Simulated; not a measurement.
## How far is PAW off for VPt?

```
V Pt
1.0
     2.66370    0.00000    0.00000
     0.00000    2.66370    0.00000
     0.00000    0.00000    3.85986
V Pt
1 1
Cartesian
  1.3319 1.3319 1.9299
  0.0000 0.0000 0.0000
```

Atoms are numbered in the order listed.

The cell is the one relaxed in the Materials Project (mp-2678), not relaxed further here; entries there can be hypothetical. The listed cell was then made from it by scaling, straining or moving an atom.

Spin polarisation is left out, and whether a magnetic state lies lower isn't shown here.

No spin–orbit coupling, which matters for the heavy atoms here.

All numbers are computed: DFT, r2SCAN, PAW with the program's default frozen-core files, scalar-relativistic; DFT, r2SCAN, all-electron LAPW, scalar-relativistic.

For PAW: a Γ-centred 15×15×11 k mesh, Fermi–Dirac smearing of 0.05 eV, cutoff 500 eV, no spin polarisation; the PAW files were made with PBE, and the program remakes their frozen cores for this functional. LAPW targets a basis error of 0.25 meV/atom. The runs share mesh, smearing and spin set-up. Plane-wave (PAW) pressures include the program's estimate of the Pulay term.

Stress and pressure are positive in compression.

The change that made this cell: volume scaled by 0.975.

```tsv
quantity	PAW	LAPW
pressure (GPa)	6.18	6.26
stress xx (GPa)	6.32	6.41
stress zz (GPa)	5.91	5.97
```

PAW's pressure differs from the LAPW value by -0.08 GPa.

Of two timed runs behind this (inputs of 2 atoms), the shorter took 20 s of wall time and the longer 2.4 min, on one thread (processor not recorded). Launch command: `dft run input.yaml --threads 1 --pin off --max-ram 2048MiB --backend cpu --events-out ev --progress --plain --runs-dir out`. The program was a development build.
